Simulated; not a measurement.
Ga2O3 (C2/m), relaxed with PBE (plane waves, PAW): a = 12.455 Å, b = 3.083 Å, c = 5.877 Å, α = γ = 90.00°, β = 103.70°.

| Item | Value |
|---|---|
| gap (eV) | 2.01 |
| ΔH_f (eV/atom) | -1.81 |

Task: The same phase is relaxed and computed with r²SCAN in the same code. What are the cell and these values now?

Result: a = 12.254 Å, b = 3.039 Å, c = 5.808 Å, α = 90.00°, β = 103.81°, γ = 90.00°.

- gap (eV) = 3.03
- ΔH_f (eV/atom) = -2.06

All cells were relaxed under the symmetry of their starts (and spin orders); stability against distortions was not tested throughout. Scalar-relativistic: spin–orbit coupling is off unless named, which matters more the heavier the elements.

Potentials: the earlier of the program's two PAW sets.

The program is a plane-wave DFT code.

Formation energies count from the lowest solids of the elements computed at the same level, not from gases.
